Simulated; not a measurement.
Vibrational response of MoRu

Method: DFT PBE, scalar-relativistic, plane waves, PAW. Settings: 420 eV plane-wave cutoff, Γ-centred 20×20×16 mesh, Fermi-Dirac smearing of 0.15 eV. No spin polarisation. Phonons by linear response, acoustic sum rule imposed.

The cell, relaxed at this level:
```
CELL_PARAMETERS angstrom
2.77522 0.00000 0.00000
0.00000 2.77522 0.00000
0.00000 0.00000 3.85021
ATOMIC_POSITIONS crystal
Mo 0.50000 0.50000 0.00000
Ru 0.00000 0.00000 0.50000
```

It was reached by relaxing an invented guess, and it needn't be the stable form of this composition. In a metal, frequencies depend on the k mesh and the smearing, soft modes most.

(1) Is this structure stable against zone-centre distortions?

(2) List the optical modes at Γ (i marks imaginary ones).

Results:

(1) Yes, at Γ: no optical mode is imaginary. Strains and other wave vectors aren't tested by this run.

(2)
```json
{"frequency (meV)": "17.7", "degeneracy": "2"}
{"frequency (meV)": "25.1", "degeneracy": "1"}
```

A run of the PBE phonon calculation behind this needed 7 min on one thread of Arm Neoverse V1, with a peak memory of 1.5 GiB. Command: `dft run input.yaml --threads 1 --pin off --max-ram 2560MiB --backend cpu --events-out ev --progress --plain --runs-dir out`. The host was shared, and the program was a development build.
